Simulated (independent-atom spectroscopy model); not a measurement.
# Angle-resolved photoemission from 9.9 nm Si on InP

Calculated: angle-resolved photoelectron peak ratio of a uniform film on a substrate, with effective attenuation lengths from TPP-2M inelastic mean free paths (nominal band gaps) corrected for elastic scattering by the single-scattering albedo, Dirac-Hartree-Slater cross sections, magic-angle geometry in the dipole approximation. Angles are from the surface normal. Film Si (2.18 g/cm³) on InP (4.81 g/cm³), photon energy 1486.7 eV, peaks Si 2s (film) and In 3d5/2 (substrate).

Attenuation lengths: 2.80 nm for the film peak in the film, 2.27 nm for the substrate peak in the film and 1.98 nm in the substrate.

The ratio is R = R∞·[1 − exp(−d/(L_f cos θ))]/exp(−d/(L_s cos θ)), with L_f and L_s the first two lengths and R∞ = 0.2435 the ratio of the bulk signals, which holds the third.

```
emission angle (°)  film/substrate ratio
                 0                  18.6
                10                  19.9
                20                  24.8
                30                  37.0
                40                  71.9
                45                   116
                50                   216
```
